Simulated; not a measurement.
C in Pn-3m

```cif
data_C10
_chemical_formula_sum 'C10'
_space_group_name_H-M_alt 'Pn-3m :1'
_space_group_IT_number 224
_space_group_name_Hall 'P 4n 2 3 -1n'
_cell_length_a 4.83626
_cell_length_b 4.83626
_cell_length_c 4.83626
_cell_angle_alpha 90.000
_cell_angle_beta 90.000
_cell_angle_gamma 90.000
loop_
_atom_site_label
_atom_site_type_symbol
_atom_site_symmetry_multiplicity
_atom_site_Wyckoff_symbol
_atom_site_fract_x
_atom_site_fract_y
_atom_site_fract_z
_atom_site_occupancy
C1 C 2 a 0.00000 0.00000 0.00000 1
C2 C 8 e 0.17783 0.17783 0.17783 1
```

Q: Describe the stacking of atomic layers parallel to (110) and the surface mesh of an ideal cut.

A: Surface mesh 4.836 Å × 6.839 Å, angle 90.0°, area 33.08 Å². The stacking repeats (up to a lateral shift) every 3.420 Å. Layers (atoms within 0.1 Å grouped), per mesh:

```
layer  height (Å)  atoms  gap to next (Å)
-----  ----------  -----  ---------------
1            0.00     C6             1.22
2            1.22     C2             0.99
3            2.20     C2             1.22
```

Relaxed structure: PBE, not spin-polarised, no dispersion term. The cell is a decorated prototype, which may or may not be a known phase. (spglib and pymatgen; tolerance 0.01 Å.)
